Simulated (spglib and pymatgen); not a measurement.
```cif
data_C12
_chemical_formula_sum 'C12'
_space_group_name_H-M_alt 'R-3m :H'
_space_group_IT_number 166
_space_group_name_Hall '-R 3 2"'
_cell_length_a 2.46638
_cell_length_b 2.46638
_cell_length_c 24.84785
_cell_angle_alpha 90.000
_cell_angle_beta 90.000
_cell_angle_gamma 120.000
loop_
_atom_site_label
_atom_site_type_symbol
_atom_site_symmetry_multiplicity
_atom_site_Wyckoff_symbol
_atom_site_fract_x
_atom_site_fract_y
_atom_site_fract_z
_atom_site_occupancy
C1 C 6 c 0.00000 0.00000 0.08717 1
C2 C 6 c 0.00000 0.00000 0.24615 1
```

Q: What layers does a cut along (100) meet, and what is the surface unit cell?

A: Surface mesh 2.466 Å × 24.848 Å, angle 90.0°, area 61.28 Å². The stacking repeats (up to a lateral shift) every 0.712 Å. Layers (atoms within 0.1 Å grouped), per mesh:

| layer | height (Å) | atoms | gap to next (Å) |
|---|---|---|---|
| 1 | 0.00 | C4 | 0.71 |

The structure is the DFT-relaxed one (GGA, GGA+U or r2SCAN) of Materials Project entry mp-2516584. (spglib and pymatgen; tolerance 0.01 Å.)
